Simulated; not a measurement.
SrVO3 (cubic perovskite, space group No. 221) at seven volumes, the unnamed program at the r²SCAN level (PAW), scaled uniformly. One row is withheld.

```tsv
V (Å³/atom)	P (GPa)
10.310	20.50
10.650	13.90
10.990	6.43
11.330	0.00
11.670	?
12.010	-10.10
12.349	-14.03
```

Question: Fit the shown pressures and predict the withheld one.

Answer: P = (3/2)B₀(x^(7/2) − x^(5/2))[1 + (3/4)(B′ − 4)(x − 1)] with x = (V₀/V)^(2/3). Least squares on the six rows gives V₀ = 11.351 Å³/atom, B₀ = 190 GPa, B′ = 2.75. At V = 11.670, x = 0.9817 and P = -5.07 GPa. The run itself gave -5.46 GPa. The shown pressures don't follow one smooth curve: P rises less from 10.650 to 10.310 Å³/atom than from 10.990 to 10.650, though a crystal in one state normally stiffens on compression. The electronic or magnetic state may change there. This kink pulls B′ down and spoils the prediction, so the fitted B′ is no property of a single state.

Space group Pm-3m (cubic perovskite). The cell was relaxed with r²SCAN under the symmetry of its start. The final state at the relaxed volume is ferromagnetic (real SrVO3 is a paramagnetic metal), chosen from 3 collinear starts compared on coarse meshes (ties went to the first, and starts can fall back to one state), not a proven ground state. Other orbital occupations within this spin state were not tried. No Hubbard U is applied.

Potentials: the later of the program's two PAW sets.
